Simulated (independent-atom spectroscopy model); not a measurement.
## X-ray reflectivity of Si₃N₄ / Si

Simulated: specular X-ray reflectivity by Parratt recursion with Névot-Croce roughness and Henke factors; no beam divergence or background; θ is the grazing angle of incidence, not 2θ. Photon energy 6930.3 eV; layers from the top.

```
layer  density (g/cm³)  thickness (nm)  roughness of its top (nm)
Si₃N₄             2.78            2.89                       0.58
   Si             2.33       substrate                       0.24
```

```csv
θ (°),log₁₀ R
0.1,-0.01
0.15,-0.01
0.2,-0.03
0.25,-0.08
0.3,-0.91
0.35,-1.34
0.4,-1.63
0.45,-1.87
0.5,-2.07
0.55,-2.25
0.6,-2.41
0.65,-2.55
0.7,-2.69
0.75,-2.82
0.8,-2.95
0.85,-3.07
0.9,-3.19
0.95,-3.30
1,-3.42
1.05,-3.54
1.1,-3.66
1.15,-3.78
1.2,-3.90
1.25,-4.02
1.3,-4.14
1.35,-4.27
1.4,-4.40
1.45,-4.54
1.5,-4.67
1.55,-4.81
1.6,-4.95
1.65,-5.08
1.7,-5.21
1.75,-5.33
1.8,-5.43
1.85,-5.52
1.9,-5.59
1.95,-5.64
2,-5.67
2.05,-5.70
2.1,-5.72
2.15,-5.74
2.2,-5.76
2.25,-5.79
2.3,-5.82
2.35,-5.85
2.4,-5.89
2.45,-5.93
2.5,-5.98
2.55,-6.04
```

The reflectivity stays below one half from 0.3° on. Away from its ends the grid shows no minima deeper than 0.02 in log₁₀ R, and log₁₀ R is -6.0 at 2.55°.
